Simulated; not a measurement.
## Computed properties of Mn

Mn:
```yaml
crystal:
  lattice:
    - [0.00000, 1.71448, 1.71448]
    - [1.71448, 0.00000, 1.71448]
    - [1.71448, 1.71448, 0.00000]
  atoms:
    - { symbol: Mn, position: [0.00000, 0.00000, 0.00000] }
```

Space group Fm-3m (No. 225), fcc (Cu type); conventional cell a = b = c = 3.429 Å, α = β = γ = 90.00°.

Method: the unnamed program at the LDA level (PAW). Structure relaxed to zero pressure with the same functional. Other levels are named where they apply.

**Cell and energy**

```yaml
volume_per_atom: 10.08 Å³
density: 9.05 g/cm³
```

**Electronic structure**

```yaml
electronic_character: metallic (no gap)
Density of states at the Fermi level: 1.4 states/eV per atom (mean over ±0.08 eV)
```

**Magnetism**

```yaml
magnetic_order: non-magnetic (starting moments vanished)
```

**Mechanics**

```yaml
Bulk modulus (Birch–Murnaghan fit): 331 GPa
Pressure derivative B′: 4.4
Elastic constants (relaxed ions, GPa): C11 = 453, C12 = 270, C44 = 197
mechanical_stability: stable (all eigenvalues of C positive)
hill_bulk_and_shear_moduli: 331 and 145 GPa
Young's modulus: 380 GPa
Poisson's ratio: 0.31
debye_temperature_from_the_elastic_constants: 617 K
```

This is a known high-temperature phase of the composition, computed here at zero pressure and temperature. The cell was relaxed with LDA under the symmetry of its start; its stability against distortions is not shown here. The workflow began spin-polarised and lost its moments. As this level gives no gap, shear constants depend on the k-mesh and smearing (Fermi–Dirac, 0.1 eV here). On the denser mesh and wider smearing of the elastic run this cell carries a stress of 0.4 GPa.

Potentials: the later of the program's two PAW sets.
